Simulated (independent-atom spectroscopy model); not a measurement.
Angle-resolved photoemission from 2.1 nm NbN on GaN

Calculated: angle-resolved photoelectron peak ratio of a uniform film on a substrate, with effective attenuation lengths from TPP-2M inelastic mean free paths (nominal band gaps) corrected for elastic scattering by the single-scattering albedo, Dirac-Hartree-Slater cross sections, magic-angle geometry in the dipole approximation. Angles are from the surface normal. Film NbN (8.47 g/cm³) on GaN (6.15 g/cm³), photon energy 1486.7 eV, peaks Nb 3p3/2 (film) and Ga 2p3/2 (substrate).

Attenuation lengths: 1.44 nm for the film peak in the film, 0.603 nm for the substrate peak in the film and 0.707 nm in the substrate.

The ratio is R = R∞·[1 − exp(−d/(L_f cos θ))]/exp(−d/(L_s cos θ)), with L_f and L_s the first two lengths and R∞ = 0.5750 the ratio of the bulk signals, which holds the third.

```csv
emission angle (°),film/substrate ratio
0,14.4
10,15.3
20,18.5
30,26.2
40,46.2
45,69.3
50,117
55,230
```
